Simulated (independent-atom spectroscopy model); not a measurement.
**X-ray reflectivity of CdTe / Si**

Model calculation of the specular X-ray reflectivity by Parratt recursion with Névot-Croce roughness and Henke factors; no beam divergence or background; θ is the grazing angle of incidence, not 2θ. Photon energy 8047.8 eV; layers from the top.

```
layer  density (g/cm³)  thickness (nm)  roughness of its top (nm)
 CdTe             5.11            13.6                        0.5
   Si             2.33       substrate                       0.79
```

(θ (°), log₁₀ R): (0.100, -0.04), (0.150, -0.06), (0.200, -0.09), (0.250, -0.20), (0.300, -0.40), (0.350, -0.78), (0.400, -1.45), (0.450, -2.10), (0.500, -1.96), (0.550, -1.92), (0.600, -2.11), (0.650, -2.49), (0.700, -3.00), (0.750, -3.08), (0.800, -2.90), (0.850, -2.87), (0.900, -3.02), (0.950, -3.32), (1.000, -3.71), (1.050, -3.81), (1.100, -3.66), (1.150, -3.61), (1.200, -3.70), (1.250, -3.93), (1.300, -4.23), (1.350, -4.39), (1.400, -4.32), (1.450, -4.26), (1.500, -4.31), (1.550, -4.47), (1.600, -4.70), (1.650, -4.89), (1.700, -4.91), (1.750, -4.88), (1.800, -4.90), (1.850, -5.01), (1.900, -5.18), (1.950, -5.35), (2.000, -5.44), (2.050, -5.45), (2.100, -5.48), (2.150, -5.56), (2.200, -5.69), (2.250, -5.83), (2.300, -5.94), (2.350, -6.00), (2.400, -6.04), (2.450, -6.11), (2.500, -6.22), (2.550, -6.34), (2.600, -6.45), (2.650, -6.54), (2.700, -6.61), (2.750, -6.68), (2.800, -6.77), (2.850, -6.88), (2.900, -6.99), (2.950, -7.08), (3.000, -7.17), (3.050, -7.25)

The reflectivity stays below one half from 0.3° on. Away from its ends the grid shows 5 minima deeper than 0.02 in log₁₀ R, and log₁₀ R is -7.3 at 3.05°.
